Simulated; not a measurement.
Bi$_{2}$Mo (C2/m), relaxed and computed with several functionals (plane waves, PAW).

```csv
functional,a (Å),c (Å),V (Å³/atom),ΔH_f (eV/atom)
PBEsol,(withheld),(withheld),(withheld),(withheld)
r²SCAN,10.740,8.422,24.32,0.39
PBE,10.835,8.453,24.70,0.37
```

Task: What belongs in the gaps?

Result: 
- PBEsol, a (Å): 10.625
- PBEsol, c (Å): 8.332
- PBEsol, V (Å³/atom): 23.53
- PBEsol, ΔH_f (eV/atom): 0.32

Typed or built starts, not in the databases checked: Bi2Mo, C2/m (Mo on 4i, Bi on 4i, Bi on 4i). All cells were relaxed under the symmetry of their starts (and spin orders); stability against distortions was not tested throughout. Named crystals with no word on spin ran without spin polarisation. Scalar-relativistic: spin–orbit coupling is off unless named, which matters more the heavier the elements.

Potentials: the earlier of the program's two PAW sets. The files were generated under PBE; for other functionals the program regenerates the frozen cores, and for LDA and PBEsol the local potential too.

The program is a plane-wave DFT code.

Formation energies count from the lowest solids of the elements computed at the same level, not from gases.
